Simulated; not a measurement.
A starting guess for NbAs:

```
CELL_PARAMETERS angstrom
      3.18348     0.00000     0.00000
      0.00000     3.18348     0.00000
      0.00000     0.00000     3.18348
ATOMIC_POSITIONS crystal
  Nb 0.00000 0.00000 0.00000
  As 0.50000 0.50000 0.50000
```

Q: What pressure does DFT-PBE with PAW potentials find here?

A: 5.7 GPa.

Q: Cell and atoms are relaxed under the start's symmetry. What changes?

A: The volume grows by 3.2 % and the energy changes by -9 meV/atom; space group Pm-3m. Structure at the end of this first relaxation, on a coarse k-mesh:
```
CELL_PARAMETERS angstrom
      3.21748     0.00000     0.00000
      0.00000     3.21748     0.00000
      0.00000     0.00000     3.21748
ATOMIC_POSITIONS crystal
  Nb 0.00000 0.00000 0.00000
  As 0.50000 0.50000 0.50000
```

A made-up cell: these elements were put on the sites of a structure type; neither database checked (COD, Materials Project) lists it. COD files the formula under space group No. 109, so this cell is another polymorph or a model. Its standing as an ambient phase is unchecked. The PBE relaxation kept the symmetry of its start; its stability against distortions is not shown here. The run is not spin-polarised.

Potentials: the later of the program's two PAW sets.
